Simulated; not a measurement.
## RaCd (CsCl-type structure)

Level of theory: DFT, PBEsol, scalar-relativistic, no spin polarisation; plane waves to 600 eV with PAW datasets, 8×8×8 k-mesh, Gaussian smearing of 0.05 eV; PAW files: the program's generated set soft_2.

```
Ra Cd
1.0
     4.25940    0.00000    0.00000
     0.00000    4.25940    0.00000
     0.00000    0.00000    4.25940
Ra Cd
1 1
Direct
  0.00000 0.00000 0.00000
  0.50000 0.50000 0.50000
```

The cell came from substitution into a structure type; no database entry of this phase was matched, which doesn't show that none exists.

Cell and atoms are those of this level's equilibrium.

Path: Γ–X–M–Γ–R–X | R–M, with Γ = (0.000, 0.000, 0.000), X = (0.000, 0.500, 0.000), M = (0.500, 0.500, 0.000), R = (0.500, 0.500, 0.500) in reciprocal vectors of the calculation's cell.

Task: Is it a metal or an insulator, and if it has a gap, where are the band edges on this path?

Result: A metal: bands cross the Fermi level.

Bands as a text map, energy in eV from the Fermi level (dashes), each leg drawn with the same width:
```
  1.75 |      *** * *                    * *     *   
  1.50 |         *   * *                  *          
  1.25 |     **** *            *  *        *    * *  
  1.00 |  ***      **   ****   * *       *         * 
  0.75 |***          ***   **** *     *            **
  0.50 |                                       *  *  
  0.25 |   *         *           *      *            
  0.00 |---------------*--*--------*-------------*---
 -0.25 |    *       *                * *      * *    
 -0.50 |                **        *    *             
 -0.75 |                              * *      *     
 -1.00 |     *     *               ***      ***      
 -1.25 |                                             
 -1.50 |          *                      *           
 -1.75 |      *  *                  *       **       
 -2.00 |        *                         *          
 -2.25 |       *                   * *     *  *      
 -2.50 |                                             
 -2.75 |       *                  *   *    *   *     
 -3.00 |        ***                    ****     *    
 -3.25 |      *    **   *        *               **  
 -3.50 |             ***                           **
 -3.75 |     *           *      *                    
 -4.00 |                                             
 -4.25 |    *             *                          
 -4.50 |                       *                     
 -4.75 |   *               *                         
 -5.00 |  *                   *                      
        Γ      X      M      Γ      R      XR       M
```

Scalar-relativistic only: spin–orbit splittings of the heavy atoms' levels are missing.

Time and hardware: the PBEsol single point behind this (2 atoms in its input) took 5.4 s (wall time) on 4 threads (processor not recorded). The program was a development build.
